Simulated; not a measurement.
CaO (rock salt, Fm-3m) under volume change, PBEsol in a plane-wave PAW code, scaled uniformly.

```json
[
 {"V (Å³/atom)": "12.320", "E − E(relaxed) (meV/atom)": "46.8", "P (GPa)": "13.40", "gap on the k-mesh (eV)": "3.47"},
 {"V (Å³/atom)": "12.726", "E − E(relaxed) (meV/atom)": "19.6", "P (GPa)": "8.18", "gap on the k-mesh (eV)": "3.50"},
 {"V (Å³/atom)": "13.132", "E − E(relaxed) (meV/atom)": "4.6", "P (GPa)": "3.76", "gap on the k-mesh (eV)": "3.52"},
 {"V (Å³/atom)": "13.539", "E − E(relaxed) (meV/atom)": "0.0", "P (GPa)": "-0.01", "gap on the k-mesh (eV)": "3.54"},
 {"V (Å³/atom)": "13.945", "E − E(relaxed) (meV/atom)": "4.2", "P (GPa)": "-3.21", "gap on the k-mesh (eV)": "3.56"},
 {"V (Å³/atom)": "14.351", "E − E(relaxed) (meV/atom)": "15.8", "P (GPa)": "-5.93", "gap on the k-mesh (eV)": "3.57"},
 {"V (Å³/atom)": "14.757", "E − E(relaxed) (meV/atom)": "33.9", "P (GPa)": "-8.24", "gap on the k-mesh (eV)": "3.57"}
]
```

Q: What does a third-order Birch–Murnaghan fit give for V₀, B₀ and B′?

A: V₀ = 13.54 Å³/atom, B₀ = 116 GPa, B′ = 4.4.

Q: How does the gap respond to pressure near equilibrium?

A: dE_g/d ln V ≈ 0.5 eV, so dE_g/dP = −(dE_g/d ln V)/B₀ ≈ -4.7 meV/GPa (for the gap sampled on this mesh).

The cell was relaxed with PBEsol under the symmetry of its start. The volume moved by -56 % from the start of the relaxation.

Potentials: the earlier of the program's two PAW sets. The files were generated under PBE; for other functionals the program regenerates the frozen cores, and for LDA and PBEsol the local potential too.
